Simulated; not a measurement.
Born–Oppenheimer molecular dynamics of a 26-atom As₁₅C₁₁ cell at 17.23 Å³/atom, computed with an electronic-structure code: Langevin thermostat at 2880 K, 45 steps of 2.0 fs, friction 0.03 1/fs. The run is short and the cell small, so it isn't an equilibrium average.

```yaml
crystal:
  lattice:
    - [7.267348, 0.081347, 0.221867]
    - [0.081347, 7.68651, -0.054249]
    - [0.221867, -0.054249, 8.028222]
  atoms:
    - { symbol: As, position: [0.7149615089, 0.7879673646, 0.4987536502] }
    - { symbol: As, position: [0.3995071771, 0.9028768251, 0.4418392055] }
    - { symbol: As, position: [0.0798552993, 0.7881030643, 0.4523295725] }
    - { symbol: As, position: [0.3581327474, 0.0789444635, 0.9201486977] }
    - { symbol: As, position: [0.7452787439, 0.5460384217, 0.1861827659] }
    - { symbol: As, position: [0.8931055883, 0.1181508851, 0.1613073735] }
    - { symbol: As, position: [0.8866975992, 0.1949646921, 0.8803222364] }
    - { symbol: As, position: [0.2044431446, 0.5324629643, 0.2623051791] }
    - { symbol: As, position: [0.0869997909, 0.9502398851, 0.7098204962] }
    - { symbol: As, position: [0.5618759502, 0.2294163949, 0.2388593847] }
    - { symbol: As, position: [0.0601394633, 0.2972810062, 0.4699554202] }
    - { symbol: As, position: [0.3364656744, 0.5957235726, 0.5729652388] }
    - { symbol: As, position: [0.6968294021, 0.7893112119, 0.8512222302] }
    - { symbol: As, position: [0.6983236044, 0.5304078938, 0.6898796267] }
    - { symbol: As, position: [0.1670406593, 0.3367610564, 0.9639898358] }
    - { symbol: C, position: [0.1014242637, 0.5390702223, 0.6830347778] }
    - { symbol: C, position: [0.3460799935, 0.6867305313, 0.9444410359] }
    - { symbol: C, position: [0.5562538288, 0.1338509526, 0.4705268855] }
    - { symbol: C, position: [0.5580799457, 0.023454662, 0.609172865] }
    - { symbol: C, position: [0.7001092857, 0.3868936097, 0.886566393] }
    - { symbol: C, position: [0.9598039806, 0.7363321817, 0.1374465144] }
    - { symbol: C, position: [0.5066401898, 0.6593549645, 0.0331318057] }
    - { symbol: C, position: [0.9662358114, 0.6773235254, 0.6939291232] }
    - { symbol: C, position: [0.6056329853, 0.5480875804, 0.9184724482] }
    - { symbol: C, position: [0.2418058403, 0.8554309361, 0.9023208164] }
    - { symbol: C, position: [0.0994794443, 0.2544262545, 0.199703821] }
  symmetry: { detect: false }
basis:
  ecutwfc: 420
  xc_grid: 1
kpoints:
  mp_grid: { grid: [1, 1, 1], shift: [0.25, 0.25, 0.25] }
hamiltonian:
  xc: pbe
scf:
  occupations: { method: fermi_dirac, width: 0.2482 }
  lower_state_search: "off"
  convergence: { dr2_threshold: 1.0e-05 }
output:
  forces: true
  stress: true
md:
  timestep: 2.0
  n_steps: 45
  ensemble: nvt_langevin
  friction: 0.03
  temperature: 2880.0
  initial_velocities: maxwell_boltzmann
  seed: 36079
```

```bash
dft run input.yaml --threads 2 --pin off --max-ram 5120MiB --backend cpu --events-out ev --progress --plain --runs-dir out
```

Level of theory: DFT PBE, scalar-relativistic, plane waves, PAW.

4 frames, positions in Å (not wrapped into the cell) and forces in eV/Å:

```xyz
26
Lattice="7.267 0.081 0.222 0.081 7.687 -0.054 0.222 -0.054 8.028" Properties=species:S:1:pos:R:3:forces:R:3 pbc="T T T" time_fs=0.0 temperature_K=2769 free_energy_over_first_frame_eV=0.000
As    5.371    6.088    4.120    0.310    0.920   -1.500
As    3.075    6.949    3.587    0.920    0.410   -0.660
As    0.745    6.040    3.606   -2.250    0.080   -2.100
As    2.813    0.586    7.462    1.690   -1.150   -0.100
As    5.502    4.248    1.630    1.240    2.370    1.160
As    6.536    0.972    1.487   -0.600   -1.770    1.870
As    6.655    1.523    7.254   -1.630    0.480   -1.370
As    1.587    4.095    2.122   -0.740   -0.310    0.120
As    0.867    7.273    5.666    1.200   -0.900    2.480
As    4.155    1.796    2.030   -0.150   -0.750    1.620
As    0.566    2.264    3.770    0.550    0.850   -1.250
As    2.621    4.575    4.642    0.440   -1.460    0.740
As    5.317    6.078    6.946    0.930    2.970    0.930
As    5.271    4.096    5.665    0.820   -2.070   -4.440
As    1.455    2.550    7.758   -0.020    1.440   -0.320
C     0.932    4.115    5.477   -1.350    0.990    0.760
C     2.780    5.255    7.622   -2.740    4.520   -0.840
C     4.158    1.049    3.894    0.340   -0.540    1.150
C     4.193    0.193    5.013   -0.230    2.660   -2.490
C     5.316    2.983    7.252   -0.560    1.280    0.740
C     7.066    5.730    1.276   -0.740   -1.600    0.860
C     3.743    5.108    0.343   -0.750   -0.340   -0.060
C     7.231    5.247    5.749    1.300   -2.430   -0.430
C     4.650    4.212    7.478    1.330   -4.030    1.970
C     2.027    6.546    7.251    0.900   -2.140    0.150
C     0.788    1.953    1.612   -0.200    0.520    1.030
26
Lattice="7.267 0.081 0.222 0.081 7.687 -0.054 0.222 -0.054 8.028" Properties=species:S:1:pos:R:3:forces:R:3 pbc="T T T" time_fs=30.0 temperature_K=2744 free_energy_over_first_frame_eV=-1.152
As    5.248    5.903    4.089    0.060    1.240   -1.330
As    3.139    6.905    3.542   -0.640    0.680    0.110
As    0.475    6.161    3.405   -0.810    0.830   -1.460
As    2.850    0.494    7.440   -0.270    0.330   -0.790
As    5.598    4.285    1.681   -1.350   -2.710    6.350
As    6.706    1.032    1.588   -2.150   -2.500   -0.470
As    6.733    1.342    7.131   -1.050    1.220    0.790
As    1.479    3.958    2.513    2.630    4.220   -4.050
As    1.090    7.284    5.630    1.760   -0.820    1.930
As    4.223    1.922    2.281    0.340   -0.370   -0.860
As    0.708    2.419    3.707   -2.060   -3.930    4.340
As    2.564    4.614    4.706   -0.500   -0.020    1.290
As    5.206    5.974    7.048    2.160    2.470   -0.280
As    5.328    4.010    5.676   -2.910   -3.230    0.260
As    1.340    2.684    7.589    0.040    0.300   -0.350
C     0.586    4.215    5.397    2.660   -0.450    0.490
C     2.843    5.752    7.820   -2.960   -0.280   -0.290
C     4.569    1.320    3.959   -0.310   -1.070    2.910
C     4.438    0.769    5.153   -0.140    0.880   -1.950
C     5.480    3.235    7.536   -1.240    0.080   -0.050
C     6.717    5.213    0.858    3.640    3.350   -2.680
C     3.683    5.263    0.130    3.690   -3.990    1.510
C     6.795    5.038    5.367    2.900    0.710    0.210
C     4.613    3.955    8.379   -1.270   -0.620   -2.050
C     1.818    6.205    7.268   -3.310    3.450   -2.130
C     0.787    1.961    1.925    1.090    0.230   -1.450
26
Lattice="7.267 0.081 0.222 0.081 7.687 -0.054 0.222 -0.054 8.028" Properties=species:S:1:pos:R:3:forces:R:3 pbc="T T T" time_fs=60.0 temperature_K=3279 free_energy_over_first_frame_eV=-3.859
As    5.281    5.825    3.833   -0.260    0.460    1.050
As    3.025    6.804    3.622    0.540    1.740    0.370
As    0.248    6.433    3.152    0.000    0.450   -0.240
As    2.811    0.535    7.570    0.880    0.220   -0.050
As    5.588    4.401    2.009    1.190   -1.130   -1.250
As    6.701    1.094    1.495   -0.250   -0.310    0.420
As    6.618    1.238    7.089    0.280    1.400    0.080
As    1.543    4.152    2.533    0.130   -0.080   -1.930
As    1.327    7.360    5.766   -0.860    0.160   -0.090
As    4.236    2.126    2.422    0.770   -0.190    0.150
As    0.578    2.380    3.874   -0.470    0.390   -0.330
As    2.606    4.679    4.699    1.460   -0.770    1.380
As    5.185    6.073    7.224    1.610    0.280    0.450
As    5.177    3.956    5.777    2.130    0.310   -0.270
As    1.483    2.639    7.384   -1.450    0.540   -0.380
C     1.134    4.369    5.857   -2.580   -0.570   -1.340
C     2.572    5.604    7.949    1.090   -2.160   -0.010
C     4.839    1.516    4.323   -1.080    0.360   -0.690
C     4.082    0.662    4.928    0.320   -0.500   -0.450
C     5.865    3.714    7.900   -2.620    0.270   -0.610
C     6.750    5.415    0.357   -2.960   -1.370   -0.240
C     3.282    4.687   -0.139   -3.940    4.440   -0.590
C     7.291    4.474    5.202    0.880   -1.220    1.720
C     4.323    3.770    8.277    6.060   -4.240    1.570
C     1.826    6.452    7.339   -0.390    1.560    0.410
C     0.405    2.601    1.802   -0.460   -0.050    0.880
26
Lattice="7.267 0.081 0.222 0.081 7.687 -0.054 0.222 -0.054 8.028" Properties=species:S:1:pos:R:3:forces:R:3 pbc="T T T" time_fs=90.0 temperature_K=2696 free_energy_over_first_frame_eV=-6.035
As    5.181    5.967    3.806    1.270   -1.030    0.780
As    3.078    6.916    3.717   -1.420    1.090   -0.870
As    0.000    6.731    3.228    1.170    0.610   -0.420
As    2.711    0.565    7.761    2.570    1.160    0.880
As    5.550    4.244    2.161    0.200    0.150   -0.550
As    6.747    1.121    1.496   -0.650    0.820    1.090
As    6.595    1.121    7.003   -0.960    0.030    0.260
As    1.516    4.252    2.196   -0.400   -0.200    0.280
As    1.431    7.425    5.873   -0.710   -1.000    0.010
As    4.147    2.124    2.525    0.040   -0.960   -0.320
As    0.630    2.503    4.000   -1.120    0.720   -0.410
As    2.621    4.638    4.748   -0.820   -1.480    0.600
As    5.297    6.305    7.566    0.150    1.050   -0.850
As    5.288    3.847    6.004    0.140    0.330   -3.260
As    1.253    2.515    7.342   -0.130    1.400    0.700
C     1.189    4.073    6.027   -1.370   -0.490   -0.910
C     2.522    5.495    8.010    2.020   -1.340   -0.160
C     4.812    1.603    4.559    1.660    2.640    0.330
C     3.991    0.771    4.096   -1.460   -1.030   -0.120
C     5.791    3.823    8.113    2.810    1.520    1.450
C     6.375    5.315    0.372   -1.590   -3.020    0.560
C     3.277    4.602    0.141   -1.190    0.760   -1.560
C     7.225    3.937    5.578    1.400   -0.510   -0.780
C     4.521    3.541    7.683   -3.830    1.880    2.540
C     1.879    6.670    7.828    0.420   -2.310   -0.550
C    -0.236    2.993    2.153    1.810   -0.800    1.260
```

Over the second half the temperature averages 2878 K and the pressure (kinetic part included, positive in compression) 6.5 GPa. Mean square displacements at the end: As 0.23 Å², C 1.03 Å² (from the start of this run, the atoms' common shift taken off).

One k point is coarse for so small a cell, so forces and above all the pressure are rough.

The run took 6.4 min on 2 threads of Arm Neoverse N1, with other jobs on the host, peak memory 0.77 GiB.